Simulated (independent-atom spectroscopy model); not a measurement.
## X-ray fluorescence of SmSF

Material: SmSF, density 6.488 g/cm³ (from a cell in the Crystallography Open Database). Calculated with the Sherman equation for a thick sample under monochromatic light: primary fluorescence only, ideal detector. Only a fixed set of main lines is modelled (Kα, Kβ; from Sc Lℓ, Lη, Lα, Lβ1-4,6,15, Lγ1-3; from Gd Mα and Mβ, which are rough), and Siegbahn partners within 80 eV are merged at their weighted mean. Lines under 1 keV or 0.3 % are left out.

Conditions: 17.479 keV photons, incidence 45°, take-off 45° from the surface.

| energy (keV) | assignment | relative intensity | depth (μm) |
| --- | --- | --- | --- |
| 2.307 | S Kα1,2 | 0.77 | 0.60 |
| 4.993 | Sm Lℓ | 3.1 | 3.0 |
| 5.589 | Sm Lη | 1.5 | 3.9 |
| 5.633 | Sm Lα1,2 | 100.0 | 4.0 |
| 6.196 | Sm Lβ4 | 13.5 | 4.9 |
| 6.206 | Sm Lβ1 | 74.1 | 4.9 |
| 6.317 | Sm Lβ3 | 20.4 | 5.1 |
| 6.370 | Sm Lβ6 | 1.2 | 5.1 |
| 6.587 | Sm Lβ2,15 | 23.1 | 5.5 |
| 7.183 | Sm Lγ1 | 8.4 | 3.2 |
| 7.482 | Sm Lγ2,3 | 4.4 | 2.7 |

The depth is the 1/e sampling depth of each line in this geometry.

Q: How do the shares of the listed intensity compare with the atomic fractions?

A: Sm: 99.7 % of the intensity, 33.3 % of the atoms; S: 0.3 % of the intensity, 33.3 % of the atoms. Excitation, fluorescence yield and absorption in the matrix differ from line to line. No peak is listed for F (not excited, outside the range or under the cut).
